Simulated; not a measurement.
In PBE (plane waves, PAW), TaTe in the CsCl type structure (Pm-3m) relaxes to a = 3.419 Å. Against the elements it lies at 0.21 eV/atom, with no fitted shifts.

Electronic character: metallic (no gap). Gap from PBE with spin–orbit coupling: none (metallic).

An equation-of-state fit gives a bulk modulus of 145 GPa.

The start of the workflow was typed in or built on a structure type; neither database checked (COD, Materials Project) lists it. Its standing as an ambient phase is unchecked. The cell was relaxed with PBE under the symmetry of its start; its stability against distortions is not shown here. The run is not spin-polarised. Its formation energy is positive at this level, so the cell may be metastable or incomplete. With an odd number of electrons in the cell and no spin polarisation, the count alone makes it a metal. The references are the lowest solids computed at this level, not always the standard phases. Scalar-relativistic: spin–orbit coupling is off unless named, which matters more the heavier the elements.

Potentials: the later of the program's two PAW sets.
